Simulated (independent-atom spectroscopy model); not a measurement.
Simulated for a thin foil from relativistic binary-encounter-Bethe cross sections with tabulated yields, Coster-Kronig feeding and branching; no absorption or detector response. Only a fixed set of main lines is modelled (Kα, Kβ; from Sc Lℓ, Lη, Lα, Lβ1-4,6,15, Lγ1-3; from Gd Mα and Mβ, which are rough), and Siegbahn partners within 80 eV are merged at their weighted mean. Lines under 0.5 % are left out. Conditions: 200 keV beam, spectrum up to 10 keV.

Task: Every element of the compound shows at least one peak. Which elements are present, and in what ratio?

| energy (keV) | relative intensity |
| --- | --- |
| 1.293 | 4.3 |
| 1.339 | 1.6 |
| 1.481 | 100.0 |
| 1.523 | 0.50 |
| 1.526 | 43.0 |
| 1.598 | 5.8 |
| 2.121 | 50.0 |
| 2.203 | 26.8 |
| 3.795 | 1.1 |
| 4.285 | 29.8 |
| 4.620 | 13.3 |
| 4.690 | 5.3 |
| 4.935 | 4.5 |
| 5.281 | 2.1 |
| 5.549 | 1.2 |
| 8.494 | 1.7 |
| 9.628 | 3.4 |
| 9.713 | 29.8 |

In this model the signal per atom, relative to the largest, is 0.667 for the peak at 1.481, 1.00 for the peak at 2.121, 0.596 for the peak at 4.285.

Result: CsAuBr₃. Assignments: 1.293 Br Lℓ, 1.339 Br Lη, 1.481 Br Lα1,2, 1.523 Br Lβ6, 1.526 Br Lβ1, 1.598 Br Lβ3,4, 2.121 Au Mα1,2, 2.203 Au Mβ, 3.795 Cs Lℓ, 4.285 Cs Lα1,2, 4.620 Cs Lβ1, 4.690 Cs Lβ3,4, 4.935 Cs Lβ2,15, 5.281 Cs Lγ1, 5.549 Cs Lγ2,3, 8.494 Au Lℓ, 9.628 Au Lα2, 9.713 Au Lα1. Intensity over signal per atom gives Br 100.0/0.667 ≈ 150, Au 50.0/1.00 ≈ 50, Cs 29.8/0.596 ≈ 50, in the ratio 3 : 1 : 1.
